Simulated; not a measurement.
Which starts lead to the lowest NdGa₂ cell?

Method: DFT PBE, scalar-relativistic, plane waves, PAW, and for the lanthanide a 4f-in-core norm-conserving potential. The screen uses 660 eV, coarse Γ-centred meshes (up to 0.6 Å⁻¹ on the start cell), Gaussian smearing of 0.2 eV, tolerances of 0.08 eV/Å and 0.8 GPa and 16 steps at most, with the symmetry of each start kept. No spin polarisation. Energies are free energies per atom, good to about 0.1 eV/atom between metallic cells, end volumes are rough, and groups of ends are read at 0.1 Å.

The candidates are structure types from databases with the species swapped and random cells on Wyckoff sites, with guessed sizes.

| # | made from | sites | V start (Å³/atom) |
| --- | --- | --- | --- |
| 1 | random sites (P6/mmm) | Nd 1b; Ga 2d | 24.8 |
| 2 | EuGa2 cell (P6/mmm) | Nd 1a; Ga 2d | 23.9 |
| 3 | ZrV2 cell (Fd-3m) | Nd 8a; Ga 16d | 25.2 |
| 4 | random sites (P6/mmm) | Nd 2c; Ga 4h | 24.9 |
| 5 | SnS2 cell (P6_3mc) | Nd 2b; Ga 2b, 2a | 20.9 |
| 6 | random sites (P4/mmm) | Nd 1a; Ga 1c, 1b | 22.7 |
| 7 | CeMg2 cell (P-3m1) | Nd 2d; Ga 2d, 2d | 24.4 |
| 8 | random sites (P4/mmm) | Nd 1d, 1c; Ga 2h, 2f | 24.0 |
| 9 | BaSi2 cell (P-3m1) | Nd 1a; Ga 2d | 24.5 |
| 10 | random sites (P6_3/mmc) | Nd 2c; Ga 2b, 2d | 24.8 |
| 11 | CeSe2 cell (P4/nmm) | Nd 2c; Ga 2c, 2a | 18.8 |
| 12 | HfMo2 cell (Fd-3m) | Nd 8b; Ga 16c | 21.2 |
| 13 | random sites (P6/mmm) | Nd 1b; Ga 2c | 25.3 |
| 14 | random sites (P6/mmm) | Nd 1b; Ga 2e | 21.3 |
| 15 | random sites (Cmmm) | Nd 2b; Ga 2a, 2d | 22.9 |
| 16 | random sites (P6/mmm) | Nd 1a; Ga 2c | 26.1 |
| 17 | random sites (Fm-3m) | Nd 4a; Ga 8c | 21.8 |
| 18 | random sites (Cmmm) | Nd 2c; Ga 2d, 2a | 22.0 |
| 19 | random sites (I4/mcm) | Nd 4d; Ga 8h | 21.2 |
| 20 | TiH2 cell (I4/mmm) | Nd 2a; Ga 4d | 17.7 |

Question: What does the screen give?

Answer: The lowest end has space group P6/mmm (No. 191) and 22.4 Å³/atom; candidates 2, 9 and 13 all fall into it. The lowest start before relaxing, candidate 2, is one of them.

```
 #  E start (eV/atom)  E end (eV/atom)  end group  V end (Å³/atom)  finished  same end as
 2               0.02             0.00     P6/mmm             22.4       yes            -
13               0.11             0.00     P6/mmm             22.6       yes            2
 9               0.25             0.01     P6/mmm             22.6       yes            2
12               0.11             0.11      Fd-3m             21.2       yes            -
11               0.89             0.15     P4/nmm             22.6       yes            -
 3               0.29             0.15      Fd-3m             20.8       yes           12
 5               2.52             0.27     P6_3mc             24.8       yes            -
10               0.47             0.46   P6_3/mmc             25.0       yes            -
20               1.60             0.51     I4/mmm             26.9       yes            -
17               0.86             0.60      Fm-3m             27.6       yes            -
18               1.06             0.65     P4/mmm             28.5       yes            -
 7               0.84             0.66      P-3m1             24.5       yes            -
15               2.41             0.66     P4/mmm             28.4       yes           18
 1               1.12             0.77     P6/mmm             24.7       yes            -
16               3.83             0.82     P6/mmm             27.0       yes            -
14               4.94             0.91     P6/mmm             26.3       yes            -
 6               1.80             1.09     P4/mmm             35.1       yes            -
19               3.42             1.19     P4/mmm             34.6       yes            -
 4               3.38             1.20     P6/mmm             30.9       yes            -
 8               6.48             1.87     P4/mmm             61.1       yes            -
```

Energies count from the lowest end; groups are read at 0.1 Å. Ends are matched loosely, so a merged end can be a slightly distorted copy, and ends listed apart can be strained forms of one structure.

The runs shown took about 31 CPU minutes on Intel(R) Xeon(R) Platinum 8259CL CPU @ 2.50GHz (Skylake/Cascade Lake), a shared host. Some structure types and database cells were kept out of the candidates from the start, so a known form may be missing.

The lanthanide is trivalent by construction, without f bands, f moments or other valences.
